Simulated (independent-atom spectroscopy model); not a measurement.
**X-ray fluorescence of Yb₂Sn₂O₇**

Material: Yb₂Sn₂O₇, density 7.897 g/cm³ (from a DFT-relaxed cell). Calculated with the Sherman equation for a thick sample under monochromatic light: primary fluorescence only, ideal detector. Only a fixed set of main lines is modelled (Kα, Kβ; from Sc Lℓ, Lη, Lα, Lβ1-4,6,15, Lγ1-3; from Gd Mα and Mβ, which are rough), and Siegbahn partners within 80 eV are merged at their weighted mean. Lines under 1 keV or 0.3 % are left out.

Input settings:

```yaml
task: "xrf"
elements: ["Yb", "Sn", "O"]
counts: [2, 2, 7]
density: 7.897   # g/cm^3
photon_energy: 8.048   # keV
incidence_angle: 45   # deg
take_off_angle: 45   # deg
```

Conditions: 8.048 keV photons, incidence 45°, take-off 45° from the surface.

```
energy (keV)  assignment  relative intensity  depth (μm)
       1.522    Yb Mα1,2                 9.7        0.42
       1.570       Yb Mβ                 1.8        0.28
       3.045       Sn Lℓ                 2.9        0.76
       3.272       Sn Lη                 1.3        0.88
       3.443    Sn Lα1,2               100.0        0.98
       3.663      Sn Lβ1                56.8         1.1
       3.734    Sn Lβ3,4                25.8         1.2
       3.792      Sn Lβ6                0.92         1.2
       3.905   Sn Lβ2,15                15.2         1.3
       4.132      Sn Lγ1                 6.6         1.1
       4.376    Sn Lγ2,3                 4.7         1.1
```

The depth is the 1/e sampling depth of each line in this geometry.

No peak is listed for O: its lines are not excited, lie outside the range or fall under the cut.
